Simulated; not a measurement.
Given:

Nd$_{2}$HgS$_{4}$:
```
Nd2HgS4
1.0
    0.00000     5.77103     5.77103
    5.77103     0.00000     5.77103
    5.77103     5.77103     0.00000
Nd Hg S
4 2 8
Direct
  0.62500   0.12500   0.62500
  0.62500   0.62500   0.62500
  0.12500   0.62500   0.62500
  0.62500   0.62500   0.12500
  0.25000   0.25000   0.25000
  0.00000   0.00000   0.00000
  0.86918   0.86918   0.86918
  0.85753   0.38082   0.38082
  0.86918   0.86918   0.39247
  0.38082   0.85753   0.38082
  0.39247   0.86918   0.86918
  0.38082   0.38082   0.38082
  0.86918   0.39247   0.86918
  0.38082   0.38082   0.85753
```
The run is spin-polarised.

This is the r²SCAN-relaxed structure.

All from plane-wave PAW r²SCAN, unless another level is named. Predict the Bader charges.

Nd +1.86, Hg +0.69, S -1.10 e.

Space group Fd-3m (spinel). The start of the workflow was typed in or built on a structure type; neither database checked (COD, Materials Project) lists it. Its standing as an ambient phase is unchecked. Symmetry was held in the r²SCAN relaxation; its stability against distortions is not shown here. Spin order of the final state: ferromagnetic, chosen from 2 collinear starts compared on coarse meshes (ties went to the first, and starts can fall back to one state), not a proven ground state. Caveat: open 4f shells can settle in a state that is not the lowest. Other orbital occupations within this spin state were not tried. No Hubbard U is applied. Scalar-relativistic: spin–orbit coupling is off unless named, which matters more the heavier the elements.

Potentials: the later of the program's two PAW sets.
